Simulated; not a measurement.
# TiGaSe3: competing structures

These are results of DFT PBE, scalar-relativistic, plane waves, PAW, not measurements. Settings: cutoff 420 eV, Γ-centred meshes spaced at most about 0.3 Å⁻¹, and about 0.25 Å⁻¹ or finer for metals (2π included), Gaussian smearing. Spin is collinear in cells that carry moments; the others ran without spin or lost their moments.

Formation energies are uncorrected and refer to the elements' standard structures at the same level.

These are static total energies at zero pressure. The comparison covers the computed candidates alone. In Pm-3m at 24.9 Å³/atom, P4/mmm an odd number of electrons in the primitive cell allows no gap without spin; a larger cell or a magnetic state could open one. The reference form of Se is held partly by dispersion forces, which this level lacks. The magnetic state reached may not be the lowest.

Invented guesses were relaxed alike, and ends that match in structure, energy and magnetic state were merged. ΔE counts from the first row. Coordination counts Se atoms around Ga and Ti (those within 1.25 times the shortest such distance or 1.15 times the sum of covalent radii, 1.27 where that leaves under three; a plus sign parts nearer from farther groups; the shortest distance is added where it exceeds 1.18 times the sum of covalent radii). The ends were matched against large subsets of the Crystallography Open Database and the Materials Project, so a missing match doesn't prove that a structure is unreported.

| # | reached from | type and space group | atoms | Å³/atom | coordination | ΔE (meV/atom) | gap on mesh (eV) | moments | in databases |
| --- | --- | --- | --- | --- | --- | --- | --- | --- | --- |
| 1 | GdBRh3 type (Pm-3m) | cubic perovskite, Pm-3m (No. 221) | 5 | 24.9 | Ti 6, Ga 12 from 3.5 Å | 0 | 0.00 | none | no match |
| 2 | ScRu3C type (Pm-3m) | cubic perovskite, Pm-3m (No. 221) | 5 | 23.8 | Ti 12 from 3.5 Å, Ga 6 | 703 | 0.00 | parallel, 1.7 μB | no match |
| 3 | random cell | P4/mmm (No. 123) | 5 | 21.6 | Ti 8+2 from 3.5 Å, Ga 2 | 900 | 0.00 | none | no match |

The lowest: Space group Pm-3m (No. 221), cubic, a = 4.993 Å. Ti has 6 Se at 2.50 Å; Ga has 12 Se at 3.53 Å (long against the sum of covalent radii); around Se lie 2 Ti at 2.50 Å, 4 Ga at 3.53 Å and 8 Se at 3.53 Å. Its energy over the elements is −0.47 eV/atom. It lies below the elements, which doesn't yet make it stable against other compounds or structures. An observed structure of this formula, if there is one, may be missing.

```
Ti Ga Se
1.0
     4.99285    0.00000    0.00000
     0.00000    4.99285    0.00000
     0.00000    0.00000    4.99285
Ti Ga Se
1 1 3
Direct
  0.50000 0.50000 0.50000
  0.00000 0.00000 0.00000
  0.00000 0.50000 0.50000
  0.50000 0.00000 0.50000
  0.50000 0.50000 0.00000
```

The second: Space group Pm-3m (No. 221), cubic, a = 4.921 Å. Around Ti lie 12 Se at 3.48 Å; around Ga lie 6 Se at 2.46 Å; Se has 2 Ga at 2.46 Å, 4 Ti at 3.48 Å and 8 Se at 3.48 Å. Counting Se atoms around Ga and Ti, the first has Ti 6, Ga 12 from 3.5 Å and the second has Ti 12 from 3.5 Å, Ga 6. Cells relaxed within their symmetry can be saddle points. Some types were kept out of the candidates beforehand, so the set may lack a known form.
